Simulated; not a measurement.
A starting guess for ZrTa:

```yaml
crystal:
  lattice:
    - [1.75568, -5.33850, 0.00000]
    - [1.75568, 5.33850, 0.00000]
    - [0.00000, 0.00000, 4.40640]
  atoms:
    - { symbol: Zr, position: [0.63900, 0.36100, 0.25000] }
    - { symbol: Ta, position: [0.91800, 0.08200, 0.25000] }
    - { symbol: Zr, position: [0.36100, 0.63900, 0.75000] }
    - { symbol: Ta, position: [0.08200, 0.91800, 0.75000] }
```

**Question.** What pressure and largest force component does plane-wave PAW r²SCAN find here?

**Answer.** 4.3 GPa and 0.74 eV/Å.

**Question.** Cell and atoms are relaxed under the start's symmetry. What changes?

**Answer.** The volume grows by 0.1 % and the energy changes by -232 meV/atom; space group Cmcm. Structure at the end of this first relaxation, on a coarse k-mesh:
```yaml
crystal:
  lattice:
    - [1.47493, -5.73113, 0.00000]
    - [1.47493, 5.73113, 0.00000]
    - [0.00000, 0.00000, 4.88960]
  atoms:
    - { symbol: Zr, position: [0.67851, 0.32149, 0.25000] }
    - { symbol: Ta, position: [0.93522, 0.06478, 0.25000] }
    - { symbol: Zr, position: [0.32149, 0.67851, 0.75000] }
    - { symbol: Ta, position: [0.06478, 0.93522, 0.75000] }
```

The start of the workflow was typed in or built on a structure type; neither database checked (COD, Materials Project) lists it. Its standing as an ambient phase is unchecked. The r²SCAN relaxation kept the symmetry of its start; whether a distortion lowers the energy is not shown. No spin polarisation was allowed. Its formation energy is positive at this level, so the cell may be metastable or incomplete. Spin–orbit coupling is left out wherever it is not named.

Potentials: the later of the program's two PAW sets.
